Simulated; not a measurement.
Input:

CdSe:
Space group P6₃mc (No. 186); a = b = 4.340 Å, c = 7.078 Å, α = β = 90.00°, γ = 120.00°

```
atom  site  symmetry       x       y       z
----  ----  --------  ------  ------  ------
Cd      2b       3m.  0.6667  0.3333  0.0006
Se      2b       3m.  0.3333  0.6667  0.1246
```

This is the r²SCAN-relaxed structure.

Task: All from r²SCAN (plane waves, PAW), unless another level is named. Estimate the Born charges (a third of the trace).

Result: Cd +2.23, Se -2.23 e.

Task: Give the static dielectric constant ε0 (ions relaxed, cell fixed).

Result: 9.63 (xx = yy), 10.3 (zz).

Task: Predict the Bader charges.

Result: Cd +0.83, Se -0.83 e.

Task: Next, the electronic dielectric constant ε∞ (DFPT)?

Result: 6.36 (xx = yy), 6.50 (zz).

Space group P6_3mc (wurtzite). The r²SCAN relaxation kept the symmetry of its start; of distortions, only those at the zone centre were tested. Spin–orbit coupling is left out wherever it is not named.

Potentials: the later of the program's two PAW sets.
